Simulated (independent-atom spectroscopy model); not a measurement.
Electron backscattering and penetration of LaTaN₂O

Material: LaTaN₂O, density 9.058 g/cm³ (from a DFT-relaxed cell). Simulated by single-scattering Monte Carlo in a thick homogeneous target (6000 tracks per energy, so values carry statistical noise): Dirac partial-wave elastic cross sections of free atoms and continuous slowing down by the Joy-Luo formula, without straggling or secondary electrons. Tracks are followed down to 3 % of the beam energy or 100 eV, whichever is larger.

Beam tilt 0° from the normal.

```csv
beam (keV),backscatter coefficient,mean exit energy / beam energy,depth holding 99 % of tracks (nm),median deposition depth (nm),radius holding 90 % of exits (nm)
10,0.39,0.73,360,110,180
15,0.40,0.75,670,200,350
50,0.43,0.75,4700,1400,2500
```

Run: 1.8 s of CPU time on 1 thread of Intel(R) Xeon(R) Processor @ 2.60GHz (shared host), peak memory 0.87 GiB.
